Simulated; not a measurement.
Sc₂GaBiO₂ under compression: one row to predict

The structure comes from a generated guess, relaxed at this level; another structure or a mixture of phases may lie lower.

These are results of an electronic-structure code, DFT PBE, scalar-relativistic, plane waves, PAW, not measurements. Settings of the last relaxation (6-atom cell): 420 eV, 8×8×4 k points, Gaussian smearing of 0.10 eV, no spin polarisation.

```yaml
crystal:
  lattice:
    - [3.81385, 0.00000, 0.00000]
    - [0.00000, 3.81385, 0.00000]
    - [0.00000, 0.00000, 7.18084]
  atoms:
    - { symbol: Sc, position: [0.00000, 0.00000, 0.65990] }
    - { symbol: Sc, position: [0.50000, 0.50000, 0.91459] }
    - { symbol: Ga, position: [0.50000, 0.50000, 0.38754] }
    - { symbol: Bi, position: [0.00000, 0.00000, 0.21426] }
    - { symbol: O, position: [0.50000, 0.00000, 0.79103] }
    - { symbol: O, position: [0.00000, 0.50000, 0.79103] }
```

The cell was set to several volumes, with shape and atoms relaxed at each where symmetry leaves them free. Pressure is positive in compression, and energies count from the lowest row. No row has a gap on its mesh.

```csv
row,V (Å³/atom),P (GPa),ΔE (meV/atom)
1,15.319,13.26,76.8
2,15.841,9.07,40.5
3,16.364,?,?
4,16.886,2.53,4.0
5,17.408,0.01,0.0
6,17.930,-2.09,3.5
7,18.453,-3.78,13.1
8,19.149,-5.57,33.3
```

Task: Find B = −V·ΔP/ΔV from rows 4 and 6 and from rows 1 and 2, and from the two its slope B′ and its value B0 at zero pressure.

Result: Rows 4 and 6 give −(16.886 + 17.930)/2 × (-2.09 − (2.53))/(17.930 − 16.886) = 77.0 GPa at a mean pressure of 0.22 GPa. Rows 1 and 2 give −(15.319 + 15.841)/2 × (9.07 − (13.26))/(15.841 − 15.319) = 125.1 GPa at a mean pressure of 11.16 GPa. So B′ = (125.1 − 77.0)/(11.16 − (0.22)) = 4.40 and B0 = 77.0 − 4.40 × (0.22) = 76.0 GPa. A third-order Birch–Murnaghan fit to all the energies gives B0 = 75.0 GPa and B′ = 5.2.

Task: Estimate the pressure and energy of row 3.

Result: From row 5, V0 = 17.408 × (1 + (0.01)/76.0) = 17.410 Å³/atom. Murnaghan's form P = (B0/B′)·[(V0/V)^B′ − 1] gives (76.0/4.40) × [(17.410/16.364)^4.40 − 1] = 5.41 GPa; the computed pressure is 5.53 GPa, so the estimate is off by -0.12 GPa. The work of compression from row 4, with the mean of the two pressures, gives ΔE = 4.0 + (5.41 + 2.53)/2 × (16.886 − 16.364)/160.2 × 1000 = 16.9 meV/atom (1 eV/Å³ = 160.2 GPa); the computed value is 16.9 meV/atom.

Spin–orbit coupling, which can matter for Bi, is left out. All volumes keep the k mesh of the relaxed cell. A later test with randomly moved atoms came back to the same energy, though modes that don't fit the test's cell weren't probed.

Time and hardware: 9 of the runs behind this (inputs of 6 atoms; 1 unconverged or failed) lasted 2.5 to 5.9 min of wall time each (median 3.4 min), on one thread of Intel Xeon at 2.5 GHz (Skylake/Cascade Lake). Among them: PBE fixed-volume relaxation (7 runs), 2.5 to 4.1 min each; PBE cell relaxation, 5.9 min. Launch command: `dft run input.yaml --threads 1 --pin off --max-ram 2560MiB --backend cpu --events-out ev --progress --plain --runs-dir out`. This isn't a like-for-like benchmark. The hosts were shared, so the times are rough. The program was a development build.
